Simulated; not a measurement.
Si:
```cif
data_Si24
_chemical_formula_sum 'Si24'
_space_group_name_H-M_alt 'Cmcm'
_space_group_IT_number 63
_space_group_name_Hall '-C 2c 2'
_cell_length_a 3.82382
_cell_length_b 10.69602
_cell_length_c 12.65181
_cell_angle_alpha 90.000
_cell_angle_beta 90.000
_cell_angle_gamma 90.000
loop_
_space_group_symop_operation_xyz
  'x, y, z'
  '-x, -y, -z'
  '-x, -y, z+1/2'
  'x, y, -z+1/2'
  'x, -y, -z'
  '-x, y, z'
  '-x, y, -z+1/2'
  'x, -y, z+1/2'
  'x+1/2, y+1/2, z'
  '-x+1/2, -y+1/2, -z'
  '-x+1/2, -y+1/2, z+1/2'
  'x+1/2, y+1/2, -z+1/2'
  'x+1/2, -y+1/2, -z'
  '-x+1/2, y+1/2, z'
  '-x+1/2, y+1/2, -z+1/2'
  'x+1/2, -y+1/2, z+1/2'
loop_
_atom_site_label
_atom_site_type_symbol
_atom_site_symmetry_multiplicity
_atom_site_Wyckoff_symbol
_atom_site_fract_x
_atom_site_fract_y
_atom_site_fract_z
_atom_site_occupancy
Si1 Si 8 f 0.00000 0.24298 0.55490 1
Si2 Si 8 f 0.00000 0.57127 0.15720 1
Si3 Si 8 f 0.00000 0.02882 0.59064 1
```
(The calculation used a cell of 12 atoms; values per cell refer to that cell.)

Relaxed at zero pressure with the unnamed program at the PBEsol level (PAW).

### Question
The volume is raised by 9 % and shape and atoms relax at that volume. What pressure results, and how do the axes share the change?

### Answer
-5.8 GPa; a 3.0 %, b 2.3 %, c 3.5 %; the energy rises by 38 meV/atom.

### Question
The gap sampled on the k-mesh is 0.40 eV before. And after?

### Answer
0.55 eV.

### Question
Give the new structure.

### Answer

Space group Cmcm (No. 63); a = 3.9382 Å, b = 10.9388 Å, c = 13.0929 Å, α = 90.00°, β = 90.00°, γ = 90.00°

| atom | site | symmetry | x | y | z |
|---|---|---|---|---|---|
| Si | 8f | m.. | 0.0000 | 0.2428 | 0.5533 |
| Si | 8f | m.. | 0.0000 | 0.5708 | 0.1565 |
| Si | 8f | m.. | 0.0000 | 0.0280 | 0.5891 |

The phase is kept; no other phase was compared at this pressure.

The first step of the workflow began from a Materials Project structure, measured or hypothetical; the Crystallography Open Database copy checked does not list it. It is not the phase usual at ambient conditions (space group No. 227). The PBEsol relaxation kept the symmetry of its start; whether a distortion lowers the energy is not shown.

Potentials: the earlier of the program's two PAW sets. The files were generated under PBE; for other functionals the program regenerates the frozen cores, and for LDA and PBEsol the local potential too.
